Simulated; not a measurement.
Zr₂S and its competing phases

The calculation used an electronic-structure code, DFT PBE, scalar-relativistic, plane waves, PAW. Settings: cutoff 420 eV, Γ-centred meshes spaced at most about 0.3 Å⁻¹, and about 0.25 Å⁻¹ or finer for metals (2π included), Gaussian smearing. No spin polarisation.

Energies over the elements count from the elements' standard structures at the same level, with no fitted energy shifts.

All energies are static (0 K, no zero-point motion). The reference form of S is held partly by dispersion forces, which this level lacks.

The competitors are the elements and 8 reference phases of this chemical system (from databases or known types: Zr2S, Zr3S, Zr3S2, Zr3S4, Zr9S2, ZrS, ZrS2, ZrS3), relaxed at the same level; other known phases may be missing.

The candidate was reached from: K2Se type (Fm-3m).

```cif
data_structure
_symmetry_space_group_name_H-M 'Fm-3m'
_symmetry_Int_Tables_number 225
_cell_length_a 6.1976
_cell_length_b 6.1976
_cell_length_c 6.1976
_cell_angle_alpha 90.000
_cell_angle_beta 90.000
_cell_angle_gamma 90.000
_cell_volume 238.05
loop_
_atom_site_label
_atom_site_type_symbol
_atom_site_symmetry_multiplicity
_atom_site_Wyckoff_symbol
_atom_site_fract_x
_atom_site_fract_y
_atom_site_fract_z
_atom_site_occupancy
Zr1 Zr 8 c 0.25000 0.75000 0.75000 1
S1 S 4 a 0.00000 0.00000 0.00000 1
```

Task: Is it stable, and against what?

Result: Not the lowest form: another structure of the same formula lies lower. Its formation energy is -0.668 eV/atom. The lowest competing phase at this composition is this:

| phase | space group | source | share of atoms | ΔE_f (eV/atom) |
| --- | --- | --- | --- | --- |
| Zr2S | Pnnm (No. 58) | Materials Project | 1.0000 | -1.132 |

The candidate lies 0.46 eV/atom above this phase. The candidate matches no cell in the subsets of the Crystallography Open Database and the Materials Project at hand. The margin is far too high for a likely synthesis. It has the anti-fluorite type.
